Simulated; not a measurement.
According to PBE (plane waves, PAW), TiO₂ in the orthorhombic phase (Pbca; Ti on 8c, O on 8c, O on 8c) relaxes to a = 5.170 Å, b = 9.259 Å, c = 5.505 Å. O on 8c has 3 nearest neighbours from 1.93 Å (trigonal planar). Against the elements it lies at -3013 meV/atom, with no fitted shifts.

It is gapped at this level: 2.40 eV (smallest direct gap 2.40 eV). Electrons at the band edge weigh 0.72, 4.8, 4.8 mₑ (principal values). The hole mass is 1.4, 1.4, 1.7 mₑ (principal values).

An equation-of-state fit gives a bulk modulus of 170 GPa.

Symmetry was held in the PBE relaxation. The run is not spin-polarised. The references are the lowest solids computed at this level, not always the standard phases (solids in place of the gases).

Potentials: the earlier of the program's two PAW sets.
